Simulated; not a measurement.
Cu Kα1 powder pattern (kinematic, no thermal factors).
```
2θ (°)  relative intensity
 23.07                  53
 28.65                 100
 37.10                  82
 47.16                  10
 50.75                  24
 56.11                  31
 56.45                  29
 59.32                  13
 64.51                  17
 71.78                  17
 73.74                   2
 79.03                  12
 80.94                  10
 81.78                  11
 86.39                  17
```

The pattern is computed from a structure relaxed with the program, DFT PBE, scalar-relativistic, plane waves, PAW. No spin polarisation. Its elements are C, Pt.

Question: Give the structure.

Answer: PtC$_{2}$.
Space group P-6m2 (No. 187). a = 3.595 Å, b = 3.595 Å, c = 3.851 Å, α = 90.00°, β = 90.00°, γ = 120.00°
| atom | site | symmetry | x | y | z |
| --- | --- | --- | --- | --- | --- |
| Pt | 1c | -6m2 | 0.3333 | 0.6667 | 0.0000 |
| C | 1d | -6m2 | 0.3333 | 0.6667 | 0.5000 |
| C | 1a | -6m2 | 0.0000 | 0.0000 | 0.0000 |

A pattern alone doesn't exclude other cells with like lines; this is the one computed.

The cell was found from a structure generator's guess, not taken from experiment.

Wall-clock times with 3 atoms in the input, where recorded: PBE cell relaxation, 85 s; PBE single point, 2 min. They ran on one thread of Intel Xeon at 2.5 GHz (Skylake/Cascade Lake). This isn't a like-for-like benchmark. The hosts were shared, so the times are rough. The program was a development build.
